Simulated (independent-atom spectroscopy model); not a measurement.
Data sheet for PrTlPd from an independent-atom model

Density 10.746 g/cm³ (from a cell in the Crystallography Open Database); formula mass 452 g/mol; mass fractions Pr 31.2 %, Tl 45.2 %, Pd 23.6 %.

**X-ray optical constants.** With n = 1 − δ + iβ, δ and β are computed by summing Henke factors over the formula unit; they are rough near edges. The attenuation length counts photoabsorption alone, and no critical angle is given where β exceeds 0.3 δ.

| hν (eV) | δ | β | attenuation length (μm) | critical angle (°) |
| --- | --- | --- | --- | --- |
| 60.5 | 9.091e-02 | 1.134e-01 | 0.0144 | – |
| 392.4 | 3.122e-03 | 3.452e-03 | 0.0728 | – |
| 1130 | 9.920e-04 | 5.233e-04 | 0.167 | – |
| 1740 | 4.752e-04 | 1.491e-04 | 0.380 | – |
| 1970 | 3.713e-04 | 9.871e-05 | 0.507 | 1.56 |
| 2293.2 | 2.590e-04 | 5.914e-05 | 0.728 | 1.30 |
| 4510.8 | 8.377e-05 | 1.766e-05 | 1.24 | 0.742 |
| 8680 | 2.366e-05 | 2.675e-06 | 4.25 | 0.394 |
| 22162.9 | 3.676e-06 | 1.854e-07 | 24.0 | 0.155 |

The total electron density is 2.66 per Å³.

**Photoelectron survey.** Simulated without chemical shifts from Dirac-Slater cross sections, dipole angular factors and TPP-2M paths; analyser transmission is flat. The TPP-2M gap parameter is set to 0, which shortens the paths if the solid is an insulator. At this photon energy non-dipole terms are ignored and TPP-2M is extrapolated. Listed are full shells bound by more than 14 eV, with kinetic energy above 150 eV and area above 1 % of the strongest (a doublet is listed only if both partners pass the cuts on binding and kinetic energy, and then whole if its stronger partner passes 1 %); Auger lines and the 2s levels of N, O and F are left out, and shallow levels are bands in real solids.

Conditions: photon energy 9251.7 eV, 54.7° between source and analyser.

| binding energy (eV) | assignment | relative intensity |
| --- | --- | --- |
| 22.3 | Pr 5p | 1.7 |
| 50.9 | Pd 4p3/2 | 2.0 |
| 55.7 | Pd 4p1/2 | 1.2 |
| 73.5 | Tl 5p3/2 | 4.8 |
| 87.1 | Pd 4s | 2.2 |
| 94.6 | Tl 5p1/2 | 3.0 |
| 115.1 | Pr 4d | 4.2 |
| 117.8 | Tl 4f7/2 | 1.9 |
| 122.2 | Tl 4f5/2 | 1.6 |
| 136.0 | Tl 5s | 2.9 |
| 217.6 | Pr 4p3/2 | 7.6 |
| 236.3 | Pr 4p1/2 | 4.5 |
| 304.5 | Pr 4s | 5.6 |
| 335.2 | Pd 3d5/2 | 2.2 |
| 340.5 | Pd 3d3/2 | 1.6 |
| 385.0 | Tl 4d5/2 | 17.3 |
| 405.7 | Tl 4d3/2 | 13.4 |
| 532.3 | Pd 3p3/2 | 12.0 |
| 559.9 | Pd 3p1/2 | 6.9 |
| 609.5 | Tl 4p3/2 | 25.4 |
| 671.6 | Pd 3s | 11.2 |
| 720.5 | Tl 4p1/2 | 14.8 |
| 846.2 | Tl 4s | 12.6 |
| 928.8 | Pr 3d5/2 | 11.9 |
| 948.3 | Pr 3d3/2 | 8.8 |
| 1242.0 | Pr 3p3/2 | 33.0 |
| 1337.0 | Pr 3p1/2 | 19.2 |
| 1511.0 | Pr 3s | 20.9 |
| 2389.0 | Tl 3d5/2 | 68.5 |
| 2485.0 | Tl 3d3/2 | 52.0 |
| 2957.0 | Tl 3p3/2 | 83.2 |
| 3173.0 | Pd 2p3/2 | 57.0 |
| 3330.0 | Pd 2p1/2 | 32.3 |
| 3416.0 | Tl 3p1/2 | 44.4 |
| 3604.0 | Pd 2s | 41.6 |
| 3704.0 | Tl 3s | 31.9 |
| 5964.0 | Pr 2p3/2 | 100.0 |
| 6440.0 | Pr 2p1/2 | 52.6 |
| 6835.0 | Pr 2s | 35.4 |

**Electron-excited X-ray lines.** Simulated for a thin foil from relativistic binary-encounter-Bethe cross sections with tabulated yields, Coster-Kronig feeding and branching; no absorption or detector response. Only a fixed set of main lines is modelled (Kα, Kβ; from Sc Lℓ, Lη, Lα, Lβ1-4,6,15, Lγ1-3; from Gd Mα and Mβ, which are rough), and Siegbahn partners within 80 eV are merged at their weighted mean. Lines under 0.5 % are left out.

Conditions: 300 keV beam, spectrum up to 20 keV.

```csv
energy (keV),assignment,relative intensity
2.270,"Tl Mα1,2",100.0
2.362,Tl Mβ,52.5
2.503,Pd Lℓ,2.4
2.660,Pd Lη,0.73
2.838,"Pd Lα1,2",65.4
2.990,Pd Lβ1,24.3
3.062,"Pd Lβ3,4",5.7
3.172,"Pd Lβ2,15",5.3
3.329,Pd Lγ1,2.0
3.553,"Pd Lγ2,3",0.99
4.453,Pr Lℓ,2.4
4.929,Pr Lη,0.73
5.031,"Pr Lα1,2",60.4
5.489,Pr Lβ1,26.7
5.497,Pr Lβ4,4.0
5.593,Pr Lβ3,6.1
5.660,Pr Lβ6,0.55
5.851,"Pr Lβ2,15",9.9
6.327,Pr Lγ1,4.5
6.610,"Pr Lγ2,3",2.4
8.953,Tl Lℓ,3.5
10.172,Tl Lα2,6.8
10.268,Tl Lα1,60.3
10.994,Tl Lη,0.64
11.812,Tl Lβ6,0.86
11.931,Tl Lβ4,3.1
12.213,Tl Lβ1,23.6
12.269,"Tl Lβ2,15",12.8
12.390,Tl Lβ3,3.4
14.291,Tl Lγ1,4.8
14.625,Tl Lγ2,0.78
14.738,Tl Lγ3,0.95
```

**X-ray fluorescence.** Simulated primary fluorescence of a thick homogeneous sample (Sherman equation, xraylib cascade cross sections); no secondary enhancement or detector response. Only a fixed set of main lines is modelled (Kα, Kβ; from Sc Lℓ, Lη, Lα, Lβ1-4,6,15, Lγ1-3; from Gd Mα and Mβ, which are rough), and Siegbahn partners within 80 eV are merged at their weighted mean. Lines under 1 keV or 0.3 % are left out.

Conditions: 8.048 keV photons, incidence 45°, take-off 45° from the surface.

```csv
energy (keV),assignment,relative intensity,depth (μm)
2.270,"Tl Mα1,2",11.1,0.43
2.362,Tl Mβ,7.0,0.46
2.503,Pd Lℓ,0.30,0.33
2.838,"Pd Lα1,2",9.7,0.39
2.990,Pd Lβ1,4.0,0.39
3.062,"Pd Lβ3,4",1.2,0.41
3.172,"Pd Lβ2,15",0.88,0.44
3.329,Pd Lγ1,0.36,0.42
4.453,Pr Lℓ,3.2,0.64
4.929,Pr Lη,1.4,0.76
5.031,"Pr Lα1,2",100.0,0.79
5.489,Pr Lβ1,63.0,0.91
5.497,Pr Lβ4,7.1,0.92
5.593,Pr Lβ3,11.0,0.94
5.660,Pr Lβ6,1.1,0.96
5.851,"Pr Lβ2,15",20.8,1.0
6.327,Pr Lγ1,11.3,0.98
6.610,"Pr Lγ2,3",4.5,0.97
```

The depth is the 1/e sampling depth of each line in this geometry.
